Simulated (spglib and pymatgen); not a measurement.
An unreduced description of a crystal follows.

```yaml
crystal:
  lattice:
    - [-1.73458, -6.63614, -5.03328]
    - [-2.12679, 2.68009, -2.80063]
    - [4.08170, -6.93671, -2.75733]
  atoms:
    - { symbol: Ba, position: [0.28271, 0.32459, 0.74467] }
    - { symbol: Ba, position: [0.78271, 0.90823, 0.82831] }
    - { symbol: Cl, position: [0.28271, 0.77006, 0.19014] }
    - { symbol: Cl, position: [0.78271, 0.46276, 0.38284] }
    - { symbol: H, position: [0.78271, 0.61641, 0.03649] }
    - { symbol: H, position: [0.28271, 0.61641, 0.53649] }
```

**Question.** Find the space group, the conventional cell and the occupied Wyckoff positions.

**Answer.** Tetragonal, point group 4/mmm, Pearson symbol tP6; the primitive cell holds 6 atoms. Sites, in one of the equivalent choices of origin:

Space group P4/nmm, origin choice 1 (No. 129); a = b = 4.421 Å, c = 7.269 Å, α = β = γ = 90.00°

```
atom  site  symmetry       x       y       z
----  ----  --------  ------  ------  ------
Ba      2c       4mm  0.5000  0.0000  0.2082
H       2a      -4m2  0.0000  0.0000  0.0000
Cl      2c       4mm  0.0000  0.5000  0.3464
```

Structure: Materials Project mp-23861, relaxed with DFT. Analysis: spglib and pymatgen, 0.01 Å.
